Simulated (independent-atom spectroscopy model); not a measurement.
X-ray reflectivity of NiO / MgO

Calculated: specular X-ray reflectivity by Parratt recursion with Névot-Croce roughness and Henke factors; no beam divergence or background; θ is the grazing angle of incidence, not 2θ. Photon energy 8047.8 eV; layers from the top.

```
layer  density (g/cm³)  thickness (nm)  roughness of its top (nm)
  NiO             6.13            30.5                       0.43
  MgO             3.58       substrate                       0.98
```

(θ (°), log₁₀ R): (0.080, 0.00), (0.110, -0.01), (0.140, -0.01), (0.170, -0.01), (0.200, -0.01), (0.230, -0.01), (0.260, -0.02), (0.290, -0.03), (0.320, -0.05), (0.350, -0.31), (0.380, -0.89), (0.410, -0.90), (0.440, -1.67), (0.470, -1.46), (0.500, -1.44), (0.530, -1.89), (0.560, -2.18), (0.590, -1.91), (0.620, -1.97), (0.650, -2.36), (0.680, -2.58), (0.710, -2.36), (0.740, -2.36), (0.770, -2.64), (0.800, -2.93), (0.830, -2.79), (0.860, -2.71), (0.890, -2.86), (0.920, -3.15), (0.950, -3.18), (0.980, -3.05), (1.010, -3.09), (1.040, -3.30), (1.070, -3.48), (1.100, -3.40), (1.130, -3.35), (1.160, -3.46), (1.190, -3.65), (1.220, -3.71), (1.250, -3.65), (1.280, -3.66), (1.310, -3.79), (1.340, -3.93), (1.370, -3.94), (1.400, -3.91), (1.430, -3.96), (1.460, -4.08), (1.490, -4.17), (1.520, -4.16), (1.550, -4.17)

The reflectivity stays below one half from 0.35° on. Away from its ends the grid shows 8 minima deeper than 0.02 in log₁₀ R, and log₁₀ R is -4.2 at 1.55°.
